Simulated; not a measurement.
The relaxed structure here is a generated cell of Ru: the first start was made by placing the elements on the sites of a structure type, and the end was not matched to a known phase here, so it may be hypothetical. Known forms of Ru include space group No. 194.

A relaxed structure of Ru. Space group Fddd (No. 70), AFLOW prototype A_oF8_70_a. All values below come from r2SCAN (plane waves to 500 eV, PAW, scalar-relativistic).

Space group Fddd, origin choice 1 (No. 70); a = 2.6909 Å, b = 4.6470 Å, c = 8.8699 Å, α = 90.00°, β = 90.00°, γ = 90.00°

| atom | site | symmetry | x | y | z |
|---|---|---|---|---|---|
| Ru | 8a | 222 | 0.0000 | 0.0000 | 0.0000 |
(The calculation used a cell of 2 atoms; values per cell refer to that cell.)

- Volume per atom = 13.86 Å³
- Band gap = no gap (metallic)
- Density of states at the Fermi level = about 1.1 states/eV/atom (0.05 eV Fermi–Dirac broadening, 20×20×20 k-mesh)
- Shortest distances = Ru–Ru 2.59 Å
- k-mesh = 20×20×20

Band energies at high-symmetry points (eV from the Fermi level; labels of this space group; no spin-orbit coupling), from −5 eV up to 0.9 eV:

```csv
point,energies
Γ,-3.34 -2.50 -2.24 -2.23 -1.46 -1.44 0.04 0.16
Y,-4.14 -4.14 -2.78 -2.78 0.35 0.35
T,-4.79 -4.79 -0.72 -0.72
Z,-3.47 -3.47 -2.28 -2.28 -1.35 -1.35 -1.20 -1.20
Σ0,-4.88 -4.05 -3.87 -2.73 -2.12 -1.68 -0.37
U0,-4.88 -4.05 -3.87 -2.73 -2.12 -1.68 -0.37
C0,-4.01 -4.01 -2.48 -2.48 -0.52 -0.52
A0,-4.01 -4.01 -2.48 -2.48 -0.52 -0.52
```

No spin polarisation in the result.

The run could not lose the symmetry of its start, so the end can be a saddle point.

It was reached from a disturbed copy of a I4₁/amd (No. 141) cell (AFLOW prototype A_tI4_141_a (A5, as in Sn)), against which it lies -0.61 eV/atom.
